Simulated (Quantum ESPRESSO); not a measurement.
Field gradients of BiBrO from the PAW reconstruction of the field gradient on a scalar-relativistic PBE ground state (a modified build of Quantum ESPRESSO, JTH datasets), 22.5 Ha, k-mesh 6×6×3 through Γ:

```
BiBrO
1.0
    3.92783     0.00000     0.00000
    0.00000     3.92783     0.00000
    0.00000     0.00000     8.39432
Bi Br O
2 2 2
Direct
  0.00000   0.50000   0.85144
  0.50000   0.00000   0.14856
  0.50000   0.00000   0.66529
  0.00000   0.50000   0.33471
  0.00000   0.00000   0.00000
  0.50000   0.50000   0.00000
```
Geometry: a computed entry of the Materials Project; it was not checked against measured cells. It is BiBrO in P4/nmm; whether this form has been observed was not checked. Stability against distortions was not tested. Forces on the atoms reach 0.27 eV/Å at this level. The layers lie 2.8 Å apart; this gap hangs on dispersion, and neither it nor the stacking was checked against the measured crystal.

Vzz is the sum of three terms, each taken along its main axis: the smooth valence density, the ions (nucleus and frozen core) with the augmentation charges of all other spheres, and the all-electron minus smooth density in the atom's own sphere. The split hangs on the datasets.  Cores are frozen. Against all-electron runs on small test molecules, this scheme's |Vzz| missed by −5 % on Br, −2 to +6 % on O. Bi had no test against all-electron runs. Spin–orbit coupling is left out, a limit on Bi.

```csv
site,smooth valence density,ions and other spheres,own sphere,Vzz (a.u.)
"Bi (atoms 1, 2)",0.117,-0.117,…,…
"Br (atoms 3, 4)",-0.087,0.072,…,…
"O (atoms 5, 6)",0.200,-0.216,…,…
```

### Question
Some entries are withheld; supply them.

### Answer

- Bi (atoms 1, 2), own sphere: -0.914
- Bi (atoms 1, 2), Vzz (a.u.): -0.914
- Br (atoms 3, 4), own sphere: -0.581
- Br (atoms 3, 4), Vzz (a.u.): -0.596
- O (atoms 5, 6), own sphere: -0.047
- O (atoms 5, 6), Vzz (a.u.): -0.064
